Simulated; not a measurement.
Notes on CaHI

```yaml
crystal:
  lattice:
    - [4.13363, 0.00000, 0.00000]
    - [0.00000, 4.13363, 0.00000]
    - [0.00000, 0.00000, 9.07855]
  atoms:
    - { symbol: Ca, position: [0.00000, 0.50000, 0.16000] }
    - { symbol: Ca, position: [0.50000, 0.00000, 0.84000] }
    - { symbol: H, position: [0.00000, 0.00000, 0.00000] }
    - { symbol: H, position: [0.50000, 0.50000, 0.00000] }
    - { symbol: I, position: [0.00000, 0.50000, 0.67500] }
    - { symbol: I, position: [0.50000, 0.00000, 0.32500] }
```

The numbers come from plane-wave PAW DFT: PBE, no spin polarisation, 420 eV, 6×6×3 Γ-centred k points, fermi-dirac occupations (width 0.0844 eV). Nothing was relaxed.

Question: Is the cell too large or too small?

Answer: The pressure is -2.3 GPa (compression positive), so with the atoms held at these fractions the cell would first shrink; the forces are large, so a full relaxation may end otherwise.

Question: Metal or insulator? Give the gap.

Answer: The gap is 3.32 eV, indirect (the least direct gap found is 3.35 eV).

Question: What is the formation energy?

Answer: -1.07 eV an atom against the elements' usual phases (free molecules for gases, crystals otherwise, with no correction for O₂ or N₂), so it is bound against them; other compounds may still compete. Relaxing would lower it.

Question: What do density and ELF say about some of the short contacts?

Answer: Ca–H at 2.53 Å: least valence density 0.11 e/Å³ and ELF 0.11 there, a closed-shell (ionic or weak) contact. H–H at 2.92 Å: least valence density 0.06 e/Å³ and ELF 0.12 there, a closed-shell (ionic or weak) contact. I–Ca at 3.28 Å: least valence density 0.11 e/Å³ and ELF 0.08 there, a closed-shell (ionic or weak) contact. Both are smooth PAW fields, read partly inside the augmentation spheres.

Origin: a database entry at a rescaled volume. Caveats: no spin-orbit coupling, which can shift this gap by tenths of an eV.

The run behind this (6 atoms in its input) took 37 s on one thread (processor not recorded). The program was a development build.
